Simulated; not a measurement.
**CmF₃ in the ReO3-type structure**

Level of theory: DFT, PBE+U (U_eff = 4 eV on Cm 5f), scalar-relativistic, collinear spin; plane waves to 420 eV with PAW datasets, 6×6×6 k-mesh, Gaussian smearing of 0.05 eV. The datasets are the program's generated set soft_2.

```xyz
4
Lattice="4.6045 0.0000 0.0000 0.0000 4.6045 0.0000 0.0000 0.0000 4.6045" Properties=species:S:1:pos:R:3 pbc="T T T"
Cm    0.0000    0.0000    0.0000
F     2.3023    0.0000    0.0000
F     0.0000    0.0000    2.3023
F     0.0000    2.3023    0.0000
```

This is a trial structure made by placing the elements on a prototype's sites, so it needn't be the stable form. The ideal cubic cell shuts out tilts of the octahedra, which such structures often take.

Magnetic state: ferromagnetic, site spin moments Cm 6.39 μB.

Question: Which orbitals make up the states within about 0.6 eV of each band edge?

Answer: Valence edge: Cm 5f 52 %, F 2p 46 %. Conduction edge: Cm 7s 87 %, F 2s 11 %. Shares are among the projected shells; the gap is 5.08 eV.

Density of states (tetrahedra, averaged over 0.4 eV; states/eV per cell of 4 atoms; energy in eV from the Fermi level; projections on Löwdin-orthogonalised atomic orbitals, summed over sites):

```tsv
E	total	F 2p	Cm 5f down	Cm 5f up	Cm 6d up	Cm 7s	F 2s
-5.65	4.3	2.6	0.0	1.3	0.0	0.1	0.0
-5.25	7.4	5.1	0.0	1.6	0.4	0.0	0.0
-4.85	8.3	6.1	0.0	1.5	0.1	0.0	0.0
-4.45	16.5	11.8	0.1	4.0	0.2	0.0	0.0
-4.05	7.7	5.4	0.0	2.2	0.0	0.0	0.0
-3.65	5.9	2.9	0.0	3.0	0.1	0.0	0.0
-3.25	3.5	1.6	0.0	1.9	0.0	0.0	0.0
-2.85	2.2	1.0	0.0	1.1	0.0	0.0	0.0
-2.45	0.2	0.1	0.0	0.1	0.0	0.0	0.0
-2.05	0.0	0.0	0.0	0.0	0.0	0.0	0.0
-1.65	0.0	0.0	0.0	0.0	0.0	0.0	0.0
-1.25	0.0	0.0	0.0	0.0	0.0	0.0	0.0
-0.85	0.0	0.0	0.0	0.0	0.0	0.0	0.0
-0.45	0.0	0.0	0.0	0.0	0.0	0.0	0.0
-0.05	0.0	0.0	0.0	0.0	0.0	0.0	0.0
0.35	0.0	0.0	0.0	0.0	0.0	0.0	0.0
0.75	0.0	0.0	0.0	0.0	0.0	0.0	0.0
1.15	0.0	0.0	0.0	0.0	0.0	0.0	0.0
1.55	0.0	0.0	0.0	0.0	0.0	0.0	0.0
1.95	0.0	0.0	0.0	0.0	0.0	0.0	0.0
2.35	0.0	0.0	0.0	0.0	0.0	0.0	0.0
2.75	0.1	0.0	0.0	0.0	0.0	0.1	0.0
3.15	0.2	0.0	0.0	0.0	0.0	0.2	0.0
3.55	8.1	0.0	7.6	0.0	0.0	0.3	0.0
3.95	10.3	0.2	9.3	0.0	0.2	0.4	0.1
4.35	2.6	0.1	0.2	0.0	1.7	0.4	0.0
4.75	4.7	0.5	0.0	0.0	3.4	0.4	0.0
5.15	2.7	0.3	0.0	0.0	1.3	0.3	0.0
```

Formal charges Cm³⁺, F⁻ leave Cm³⁺ with an open 5f⁷ shell. A part-filled shell gives a gap only if something splits it: here on each such atom exchange fills one spin channel and leaves the other empty, so the half-filled shell acts almost as a closed one, and the gap is 5.08 eV.

Hund's first rule gives Cm³⁺ with 7 f electrons 7 unpaired spins, a spin moment of 7 μB; the run has 6.39 μB on Cm (atomic spheres) and 7.10 f electrons on orthogonalised orbitals. The moment is close to the ion's, so in this run the shell is localised and nearly fully polarised.

These numbers lack spin–orbit coupling. The run wasn't fully tested for a lower electronic state. Site moments are of spin, integrated over atomic spheres.

Run time: the run behind this (4 atoms in its input, 2 SCF iterations) took 85 s of wall time on 2 threads (processor not recorded). The program was a development build.
